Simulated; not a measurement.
# Acoustic Bragg mirrors: impedance contrast

A comparison from first-principles data. An acoustic mirror alternates quarter-wave layers of high and low impedance; the larger the ratio, the fewer layers.

The reference row is bcc W. Each row is paired with the reference. Frequency 5 GHz, 2 pairs, polycrystalline averages.

Data:

Computed with a plane-wave PAW program. density: PBEsol, relaxed cell; longitudinal speed: PBEsol, elastic tensor, Hill average.

The figures follow from the printed values by these rules: Z = ρ v_l; layer = v_l/4f; ratio = larger Z over smaller Z; isolation ≈ 20 × 2 × log₁₀(ratio), up to a constant set by the substrate.

```
crystal              density (g/cm³)  v_l (km/s)  impedance (MRayl)  quarter wave (nm)  impedance ratio  isolation (dB)
-------------------  ---------------  ----------  -----------------  -----------------  ---------------  --------------
Zr (P6/mmm, hP3)                6.82        4.85              33.08                243            3.075              20
bcc W, reference               19.45        5.23             101.72                262            1.000               0
ZrIr3 (Cu3Au type)             18.22        5.34              97.29                267            1.046               1
PtIn2 (Fm-3m, cF12)            10.89        3.69              40.18                185            2.532              16
ZrRu (CsCl type)                9.45        5.72              54.05                286            1.882              11
BaZrS3 (Pnma)                   4.44        5.26              23.35                263            4.356              26
Zr3N4 (I-43d)                   7.27        7.72              56.12                386            1.813              10
```

Runs started from generated or typed cells of the structure named: bcc W; BaZrS3; Zr3N4. Whether these are the forms stable at ambient conditions was not checked: ZrIr3 (Cu3Au type); PtIn2 (Fm-3m, cF12); ZrRu (CsCl type). Known as high-pressure phases, here at zero pressure: Zr (P6/mmm, hP3); Zr3N4 (I-43d). Spin–orbit coupling is left out unless named.

Worked example:

Arithmetic for ZrIr3 (Cu3Au type):

Z = 18.22 × 5.34 = 97.29 MRayl; quarter wave: 5.34 km/s/(4 × 5 GHz) = 267 nm; impedance ratio: larger of 97.29/101.72 and its inverse = 1.046; isolation: 20 × 2 × log₁₀(1.046) = 1 dB.

Worked for bcc W:

Z = 19.45 × 5.23 = 101.72 MRayl; quarter wave: 5.23 km/s/(4 × 5 GHz) = 262 nm.

Result:

By impedance ratio (highest first): BaZrS3 (4.356 ± 0.14), Zr (P6/mmm, hP3) (3.075 ± 0.097), PtIn2 (Fm-3m, cF12) (2.532 ± 0.080), ZrRu (CsCl type) (1.882 ± 0.060) ≈ Zr3N4 (1.813 ± 0.057), ZrIr3 (Cu3Au type) (1.046 ± 0.033). The ± follows from allowances picked for this note (density 1 %, longitudinal speed 3 %), carried to first order and added in quadrature, each row's own inputs moving alone; ≈ joins neighbours closer than their two ± added in quadrature.

Caveats:

Sputtered films are textured or amorphous and softer than these crystals; shear waves need a mirror of their own. Where several phases of a formula are at hand, those over 0.1 eV/atom above the lowest were not drawn (by r²SCAN where it compared them, else by the largest value; a layered or molecular lowest phase counts only with a dispersion term); other phases could lie lower still. Rows are a sample by related chemistry or structure, familiar materials first, kept where one row at least reaches a ratio of 2.5. Limits of the draw: impedance over 8 MRayl; for moduli and speeds, an anisotropy index under 2.5, no layered crystals; no unfamiliar magnets, and cubic perovskites only if shown or known to be stable. As a rule kept out of such tables: 4f compounds, open-shell compounds run without a Hubbard term, cells found unstable in the tests at hand, cells close to a higher symmetry, and runs set to a pressure or over 12 % in volume from the crystal's fullest run.
